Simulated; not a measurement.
hypothetical NbP (CsCl type)

```
NbP
1.0
    6.15833     0.00000     0.00000
    0.00000     3.07917     0.00000
    0.00000     0.00000     3.07917
Nb P
2 2
Cartesian
  0.00000   0.00000   0.00000
  3.07917   0.00000   0.00000
  1.53958   1.53958   1.53958
  4.61875   1.53958   1.53958
```

The atoms are displaced by Q × the pattern below (from a DFPT mode at X = (0.5, 0.0, 0.0), largest move 1; Q in Å), at fixed cell. It is one choice among 2 degenerate patterns. (q is in reciprocal vectors of the primitive cell; the cell shown is doubled to hold the pattern.)

| atom | x | y | z |
|---|---|---|---|
| P3 | 0.000 | 0.000 | -1.000 |
| P4 | 0.000 | 0.000 | 1.000 |

Atoms not listed stay in place.

All values below come from PBEsol (plane waves to 420 eV, PAW, scalar-relativistic). k mesh 8×15×15 (Γ-centred), Fermi-Dirac smearing 0.05 eV. E stands for the smeared free energy. With partly filled bands, energies and forces of such displacements shift with the k mesh and the smearing. NbP is run without spin polarisation. NbP was placed on the CsCl prototype; in this space group it isn't among the measured cells at hand, so it is a hypothetical phase, unless it forms under other conditions. NbP was relaxed with its symmetry unable to fall. ΔE is measured from the undisplaced structure. The last digit holds for this mesh only.

| Q (Å) | ΔE (meV/cell) |
|---|---|
| -0.1000 | 67.5 |
| -0.0833 | 46.9 |
| -0.0667 | withheld |
| -0.0500 | 16.8 |
| -0.0333 | 7.5 |
| -0.0167 | 1.9 |
| 0.0000 | 0.0 |
| 0.0167 | 1.9 |
| 0.0333 | 7.5 |
| 0.0500 | 16.8 |
| 0.0667 | withheld |
| 0.0833 | 46.9 |
| 0.1000 | 67.5 |

Task: Fit an even polynomial form (powers 2, 4) to the given rows and predict ΔE at Q = -0.0667.

Result: Least squares on the 11 given rows: ΔE = (6748)·Q² + (374.3)·Q⁴, in meV/cell with Q in Å; root-mean-square residual 0.04 meV/cell. At -0.0667 the fit gives 30.0 meV/cell; the calculation gives 30.0 meV/cell, the same to the digits shown. The quadratic term alone would give 30.0 meV/cell. Over this range the quartic term is no larger than the residual, so these rows don't determine its coefficient: the well is harmonic to within the scatter.

(A displaced cell: forces are minus the slopes of the energy, force constants its curvatures, and phonons follow from these.)
